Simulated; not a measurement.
ScPt$_{3}$ (I4/mmm), relaxed and computed with several functionals (plane waves, PAW).

| functional | a (Å) | c (Å) | V (Å³/atom) | ΔH_f (eV/atom) |
|---|---|---|---|---|
| r²SCAN | 3.965 | 8.148 | 16.01 | -0.97 |
| PBE | 3.998 | 8.177 | 16.34 | -0.90 |
| PBEsol | 3.943 | 8.062 | 15.67 | -0.91 |

Constructed cells (a structure type filled with these elements, in neither database checked): ScPt3, I4/mmm (Pt on 2b, Pt on 4d, Sc on 2a). All cells were relaxed under the symmetry of their starts (and spin orders); stability against distortions was not tested throughout. Named crystals with no word on spin ran without spin polarisation. Spin–orbit coupling is left out wherever it is not named.

Potentials: the earlier of the program's two PAW sets. The files were generated under PBE; for other functionals the program regenerates the frozen cores, and for LDA and PBEsol the local potential too.

The program is a plane-wave DFT code.

Formation energies count from the lowest solids of the elements computed at the same level, not from gases.
